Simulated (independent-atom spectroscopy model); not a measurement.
Calculated by the mixture rule from the Elam, Ravel and Sieber tables (narrow beam). Densities come from database cells, mostly DFT-relaxed, and some compounds are hypothetical. Photon energy 300 keV.

Question: Which material comes closest to a target of 0.14 for μ/ρ (cm²/g)?
A. Lu₃Ga₁₀Ni (8.334 g/cm³)
B. GePb₂S₄ (5.509 g/cm³)
C. HoCu₅Sn (9.199 g/cm³)
D. NaFeH₈N₂F₆ (2.389 g/cm³)
E. BaV₂O₆ (3.882 g/cm³)

Answer: E. The values are NaFeH₈N₂F₆ 0.1082; BaV₂O₆ 0.1395; HoCu₅Sn 0.1639; Lu₃Ga₁₀Ni 0.1886; GePb₂S₄ 0.3077.
